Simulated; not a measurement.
Theory: DFT PBE, scalar-relativistic, plane waves, PAW. Cutoff 420 eV, Γ-centred 9×9×6 mesh (5-atom cell), Gaussian smearing of 0.10 eV, no spin polarisation.

Formation energies are uncorrected and refer to the elements' standard structures at the same level (F₂ as a molecule). The references include crystalline Hg.

**Question.** Propose a candidate for a hexagonal metal made of F, Hg and K, with a formation energy near −0.97 eV/atom and a density near 3.93 g/cm³, in a cell of 5 atoms. Its symmetry should be P6/mmm (No. 191).

**Answer.** KHgF₃, space group P6/mmm (No. 191). K is surrounded by 2 Hg at 2.99 Å; Hg is surrounded by 6 F at 2.46 Å and 2 K at 2.99 Å; F is surrounded by 4 F at 2.46 Å and 2 Hg at 2.46 Å.

```
K Hg F
1.0
     4.91862    0.00000    0.00000
    -2.45931    4.25965    0.00000
     0.00000    0.00000    5.98965
K Hg F
1 1 3
Direct
  0.00000 0.00000 0.00000
  0.00000 0.00000 0.50000
  0.50000 0.00000 0.50000
  0.00000 0.50000 0.50000
  0.50000 0.50000 0.50000
```

| Quantity | Value |
| --- | --- |
| Volume per atom | 25.10 Å³ |
| Density | 3.93 g/cm³ |
| Energy over the elements | −0.97 eV/atom |
| Gap on the 9×9×6 mesh of the 5-atom cell | 0 eV (a metal) |

The cell was found from a structure generator's guess, not taken from experiment. The answer needn't be unique; the calculation gave this one.

These runs have no spin–orbit coupling, which can matter for Hg. Symmetry constrained the relaxation, so the result can be a saddle point.

Wall-clock times with 5 atoms in the input, where recorded: PBE single point, 2.9 s; PBE cell relaxation (3 runs), 10 to 67 s each. They ran on one thread of Arm Neoverse V1. Launch command: `dft run input.yaml --threads 1 --pin off --max-ram 2048MiB --backend cpu --events-out ev --progress --plain --runs-dir out`. The times give a sense of scale, and aren't a controlled comparison. The hosts were shared, and the program was a development build.
